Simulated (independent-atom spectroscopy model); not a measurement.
# Mn₂FeWO₆: ion backscattering

Material: Mn₂FeWO₆, density 6.283 g/cm³ (from a DFT-relaxed cell). Calculated for a thin film: kinematic factor at the mean atomic weight, Rutherford cross section in the laboratory frame with L'Ecuyer screening, area = atoms × cross section. Energy loss, isotope splitting and nuclear resonances are left out, resolution is ideal, and atoms about as light as the ion give no peak.

Conditions: 2 MeV ⁴He ions, scattering angle 170°.

```
energy (keV)  assignment  relative intensity  kinematic factor  cross section (b/sr)
         725           O                 6.3            0.3625                0.0741
        1497          Mn                22.9            0.7485                 0.811
        1504          Fe                12.4            0.7520                 0.877
        1834           W               100.0            0.9172                  7.09
```
